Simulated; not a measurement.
## Elastic constants of Ta3Ru: input and output

Method: DFT r2SCAN, scalar-relativistic, plane waves, PAW.

Launched with:
```bash
dft run input.yaml --threads 1 --pin off --max-ram 3072MiB --backend cpu --events-out ev --progress --plain --runs-dir out
```

Input (bare energies are in eV):
```yaml
crystal:
  lattice:
    - [0.0, 3.2162292565, 3.2162292565]
    - [3.2162292565, 0.0, 3.2162292565]
    - [3.2162292565, 3.2162292565, 0.0]
  atoms:
    - { symbol: Ta, position: [0.25, 0.25, 0.25] }
    - { symbol: Ta, position: [0.75, 0.75, 0.75] }
    - { symbol: Ta, position: [0.5, 0.5, 0.5] }
    - { symbol: Ru, position: [0.0, 0.0, 0.0] }
basis:
  ecutwfc: 500
kpoints:
  mp_grid: { grid: [12, 12, 12] }
hamiltonian:
  xc: r2scan
scf:
  occupations: { method: fermi_dirac, width: 0.15 }
output:
  forces: true
  stress: true
  eigenvalues: true
elastic:
  mode: relaxed_ion
  amplitude: 0.005
  stencil: two_point
```

From the output:
```
--- Elastic constants: 2 strain directions × 2 members + reference (group order 48) ---
  dense FFT box of the reference and of every strained cell: 36×36×36
  strains applied: 11, 23; error gains: componentwise 1.00 (the most a stress slope's error grows in a printed constant), spectral 1.73 (1 for all six strains in a standard setting)
  C = ∂σ_k/∂η_j (tension-positive GPa; Voigt order 11 22 33 23 13 12):
       384.767    161.043    161.043      0.000      0.000     -0.000
       161.043    384.767    161.043     -0.000     -0.000      0.000
       161.043    161.043    384.767      0.000     -0.000     -0.000
         0.000     -0.000     -0.000     73.921     -0.000     -0.000
         0.000     -0.000     -0.000      0.000     73.921      0.000
        -0.000      0.000      0.000     -0.000      0.000     73.921
  reference stress σ⁰ (GPa):     -0.000     -0.000     -0.000      0.000     -0.000      0.000
  C* (energy form; C + prestress term) asymmetry max|C*_kj − C*_jk| = 8.527e-14 GPa — a small one proves nothing (zero by symmetry where the batch's group is 432, −43m or m−3m); a large one is finite-difference/SCF noise where every solve ...
  moduli (Voigt/Reuss/Hill, GPa): K = 235.62/235.62/235.62   G = 89.10/85.52/87.31   E = 233.14   ν = 0.335
  mechanically stable: yes (min eigenvalue of sym C = 73.92 GPa)
  strain η (Voigt 11):  stress-route row diagonal C_11 = 384.77 GPa, energy-path curvature d²(F+E_count+ΔE)/dδ²/Ω₀ = 384.71 GPa
         δ    σ_11 (GPa) F (eV) n_scf n_hpsi n_pw
    -5.000e-3      -1.9624      -35724.6989401      11  124591   1701   relax 0 steps, max|allowed force component| 6.94e-17 eV/Å
     5.000e-3       1.8853      -35724.6989923       8   99062   1721   relax 0 steps, max|allowed force component| 1.11e-16 eV/Å
  strain η (Voigt 23):  stress-route row diagonal C_44 = 73.92 GPa, energy-path curvature d²(F+E_count+ΔE)/dδ²/Ω₀ = 73.91 GPa
         δ    σ_23 (GPa) F (eV) n_scf n_hpsi n_pw
    -5.000e-3      -0.3696      -35724.7005782       2   84167   1715   relax 3 steps, max|allowed force component| 8.36e-8 eV/Å
     5.000e-3       0.3696      -35724.7005782       2   84191   1715   relax 2 steps, max|allowed force component| 1.42e-8 eV/Å
```

It took 9.1 min on 1 thread of Intel(R) Xeon(R) Platinum 8259CL CPU @ 2.50GHz (Skylake/Cascade Lake) (shared host), peak memory 1.1 GiB.

In a metal, frequencies and elastic constants depend on the k mesh and the smearing, soft modes and shear constants most. Spin–orbit coupling is left out, which can shift energies with elements as heavy as these.